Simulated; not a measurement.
Consider the following.

Te$_{2}$W:
```yaml
crystal:
  lattice:
    - [1.75947, 1.01583, 7.33994]
    - [-1.75947, 1.01583, 7.33994]
    - [0.00000, -2.03166, 7.33994]
  atoms:
    - { symbol: W, position: [0.00000, 0.00000, 0.00000] }
    - { symbol: Te, position: [0.24890, 0.24890, 0.24890] }
    - { symbol: Te, position: [0.75110, 0.75110, 0.75110] }
```

This is the PBE-relaxed structure.

Task: All from DFT-PBE with PAW potentials, unless another level is named. Predict the electronic character.

Result: metallic (no gap).

Task: Next, the density of states at the Fermi level?

Result: 0.23 states/eV per atom (mean over ±0.08 eV).

Task: Next, the formation energy from the elements (no fitted shifts)?

Result: 0.11 eV/atom.

Space group R-3m. A made-up cell: these elements were put on the sites of a structure type; neither database checked (COD, Materials Project) lists it. COD files the formula under space group No. 31, so this cell is another polymorph or a model. Whether it is the stable phase at ambient conditions was not checked. Symmetry was held in the PBE relaxation; whether a distortion lowers the energy is not shown. The run is not spin-polarised. A crystal of weakly bound layers computed without a dispersion correction: the cell and the soft elastic constants depend strongly on that. The references are the lowest solids computed at this level, not always the standard phases. Scalar-relativistic: spin–orbit coupling is off unless named, which matters more the heavier the elements.

Potentials: the later of the program's two PAW sets.
